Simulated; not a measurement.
A starting guess for NbP:

```yaml
crystal:
  lattice:
    - [-1.61402, 1.61402, 5.46427]
    - [1.61402, -1.61402, 5.46427]
    - [1.61402, 1.61402, -5.46427]
  atoms:
    - { symbol: Nb, position: [0.50000, 0.50000, 0.00000] }
    - { symbol: Nb, position: [0.25000, 0.75000, 0.50000] }
    - { symbol: P, position: [0.91600, 0.91600, 0.00000] }
    - { symbol: P, position: [0.66600, 0.16600, 0.50000] }
```

### Question
What pressure and largest force component does PBEsol (plane waves, PAW) find here?

### Answer
22.0 GPa and 0.38 eV/Å.

### Question
Cell and atoms are relaxed under the start's symmetry. What changes?

### Answer
The volume grows by 9.3 % and the energy changes by -86 meV/atom; space group I4_1md. Structure at the end of this first relaxation, on a 10×10×10 k-mesh:
```yaml
crystal:
  lattice:
    - [-1.65950, 1.65950, 5.65037]
    - [1.65950, -1.65950, 5.65037]
    - [1.65950, 1.65950, -5.65037]
  atoms:
    - { symbol: Nb, position: [0.49918, 0.49918, 0.00000] }
    - { symbol: Nb, position: [0.24918, 0.74918, 0.50000] }
    - { symbol: P, position: [0.91682, 0.91682, 0.00000] }
    - { symbol: P, position: [0.66682, 0.16682, 0.50000] }
```

Symmetry was held in the PBEsol relaxation. The run is not spin-polarised.

Potentials: the later of the program's two PAW sets.
